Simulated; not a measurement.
MoS2:
```
MoS2
1.0
    1.59263     0.91951     6.49821
   -1.59263     0.91951     6.49821
    0.00000    -1.83901     6.49821
Mo S
1 2
Direct
  0.99978   0.99978   0.99978
  0.41275   0.41275   0.41275
  0.25349   0.25349   0.25349
```

Relaxed with r²SCAN. Special points in fractions of this cell's reciprocal vectors: Γ (0.000, 0.000, 0.000); T (0.500, 0.500, 0.500); H2 (0.820, 0.180, 0.500); H0 (0.500, -0.180, 0.180); L (0.500, 0.000, 0.000); S0 (0.340, -0.340, 0.000); S2 (0.660, 0.000, 0.340); F (0.500, 0.000, 0.500).

Q: List the band energies nearest the valence-band maximum at these points for the unnamed program at the r²SCAN level (PAW).

A: In eV from the valence-band maximum; about four levels below and three above (degenerate sets whole), none deeper than 8.9 eV; points with the same levels are listed once.

| k | below | above |
|---|---|---|
| Γ | -2.24 -2.24 -1.54 -0.90 | 2.33 2.33 2.65 2.65 |
| T | -3.17 -2.23 -2.23 0.00 | 2.38 2.38 2.58 2.58 |
| H2 | -4.32 -3.65 -2.80 -0.63 | 1.18 2.67 3.22 |
| L | -3.97 -2.37 -1.65 -1.29 | 1.80 2.26 3.78 |
| S0 | -4.33 -3.61 -2.83 -0.61 | 1.16 2.67 3.22 |
| F | -3.94 -2.74 -1.75 -1.17 | 1.77 2.34 3.43 |

Space group R3m. The cell was relaxed with r²SCAN under the symmetry of its start. No spin polarisation was allowed. A crystal of weakly bound layers computed without a dispersion correction: the cell and the soft elastic constants depend strongly on that. Spin–orbit coupling is left out wherever it is not named.

Potentials: the earlier of the program's two PAW sets. The files were generated under PBE; for other functionals the program regenerates the frozen cores, and for LDA and PBEsol the local potential too.
